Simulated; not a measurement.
HfS₂ (CdI2 type)

```
CELL_PARAMETERS angstrom
      3.63033     0.00000     0.00000
     -1.81516     3.14395     0.00000
      0.00000     0.00000     5.87901
ATOMIC_POSITIONS crystal
  Hf 0.00000 0.00000 0.00000
  S  0.33333 0.66667 0.24460
  S  0.66667 0.33333 0.75540
```

E(V) scan at fixed shape, V₀ the volume above. The atoms relax within the cell's symmetry.

Computed with r2SCAN+rVV10 (plane waves to 500 eV, PAW, scalar-relativistic). k mesh 10×10×6 (Γ-centred), Fermi-Dirac smearing 0.05 eV. Energies are smeared free energies. Compression counts positive. With the shape held, the modulus is that of even scaling; a crystal free to change shape is softer. HfS2 is run without spin polarisation. HfS2 was relaxed with its symmetry unable to fall. Spin-orbit coupling is left out, though Hf is heavy. ΔE is measured from the relaxed starting cell.

| V (Å³/atom) | ΔE (meV/atom) |
|---|---|
| 18.788 | 116.4 |
| 19.504 | 69.8 |
| 20.220 | 36.8 |
| 20.935 | 15.4 |
| 21.651 | 3.6 |
| 22.367 | 0.0 |
| 23.083 | 3.2 |
| 23.798 | withheld |
| 24.514 | 26.3 |
| 25.230 | 44.6 |
| 25.946 | 66.4 |

### Question
Fit a third-order Birch-Murnaghan form (E₀, V₀, B₀, B₀′ free) to the given rows and predict ΔE at V = 23.798.

### Answer
Least squares on the 10 given rows: ΔE = E₀ + (9V₀B₀/16)·y²·[2 + (B₀′ − 4)y], y = (V₀/V)^(2/3) − 1, with V₀ = 22.367 Å³/atom, B₀ = 48.15 GPa (160.2 GPa = 1 eV/Å³; the term in eV is multiplied by 1000), B₀′ = 4.22, E₀ = -0.05 meV/atom; root-mean-square residual 0.03 meV/atom. At 23.798 the fit gives 12.3 meV/atom; the calculation gives 12.3 meV/atom, the same to the digits shown. For the pressure the fit gives -2.6 GPa against the computed -2.6 GPa.

(A scan under strain: stresses follow from slopes of the energy per volume, elastic moduli from its curvatures.)
